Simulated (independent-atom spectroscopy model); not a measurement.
**X-ray reflectivity of Pt / Ru / SiO₂**

Simulated: specular X-ray reflectivity by Parratt recursion with Névot-Croce roughness and Henke factors; no beam divergence or background; θ is the grazing angle of incidence, not 2θ. Photon energy 8047.8 eV; layers from the top.

| layer | density (g/cm³) | thickness (nm) | roughness of its top (nm) |
| --- | --- | --- | --- |
| Pt | 19.71 | 2.15 | 0.72 |
| Ru | 11.87 | 27.1 | 0.28 |
| SiO₂ | 2.2 | substrate | 0.34 |

```csv
θ (°),log₁₀ R
0.08,-0.01
0.11,-0.02
0.14,-0.02
0.17,-0.03
0.2,-0.04
0.23,-0.04
0.26,-0.05
0.29,-0.06
0.32,-0.07
0.35,-0.08
0.38,-0.10
0.41,-0.13
0.44,-0.18
0.47,-0.33
0.5,-0.57
0.53,-0.72
0.56,-1.05
0.59,-0.87
0.62,-1.10
0.65,-1.48
0.68,-1.21
0.71,-1.22
0.74,-1.61
0.77,-1.79
0.8,-1.50
0.83,-1.51
0.86,-1.87
0.89,-2.18
0.92,-1.86
0.95,-1.76
0.98,-2.00
1.01,-2.48
1.04,-2.34
1.07,-2.07
1.1,-2.12
1.13,-2.50
1.16,-2.94
1.19,-2.55
1.22,-2.37
1.25,-2.51
1.28,-3.02
1.31,-3.32
1.34,-2.83
1.37,-2.69
1.4,-2.90
1.43,-3.55
1.46,-3.75
1.49,-3.16
1.52,-3.04
1.55,-3.27
1.58,-4.06
1.61,-4.30
1.64,-3.54
1.67,-3.40
1.7,-3.62
1.73,-4.36
1.76,-4.96
1.79,-3.98
1.82,-3.78
1.85,-3.91
```

The reflectivity stays below one half from 0.47° on. Away from its ends the grid shows 10 minima deeper than 0.02 in log₁₀ R, and log₁₀ R is -3.9 at 1.85°.
